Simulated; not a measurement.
Here is the system:

PbI2:
```xyz
9
Lattice="2.2327 1.2890 20.4336 -2.2327 1.2890 20.4336 0.0000 -2.5781 20.4336" Properties=species:S:1:pos:R:3 pbc="T T T"
Pb     0.0000     0.0000    27.2542
Pb     0.0000     0.0000    34.0465
Pb     0.0000     0.0000     0.0000
I      0.0000     0.0000    22.2993
I      0.0000     0.0000    39.0014
I      0.0000     0.0000     8.6863
I      0.0000     0.0000    52.6144
I      0.0000     0.0000    15.4773
I      0.0000     0.0000    45.8234
```

This is the LDA-relaxed structure.

All from DFT-LDA with PAW potentials, unless another level is named. Give the hole effective mass.

0.47, 0.57, 0.57 mₑ (principal values).

What about the electron effective mass?

0.21, 0.21, 0.96 mₑ (principal values).

Next, the formation energy from the elements (no fitted shifts)?

-0.58 eV/atom.

Give the band gap.

1.92 eV (direct).

Next, the valence-band maximum?

at T.

Space group R-3m. The workflow started from a Materials Project entry (that database holds measured and hypothetical structures alike); the Crystallography Open Database files this formula in space group No. 166, but the cells were not matched. It is not the phase usual at ambient conditions (space group No. 164). The LDA relaxation kept the symmetry of its start; its stability against distortions is not shown here. A crystal of weakly bound layers computed without a dispersion correction: the cell and the soft elastic constants depend strongly on that. The references are the lowest solids computed at this level, not always the standard phases. Spin–orbit coupling is left out wherever it is not named.

Potentials: the later of the program's two PAW sets.
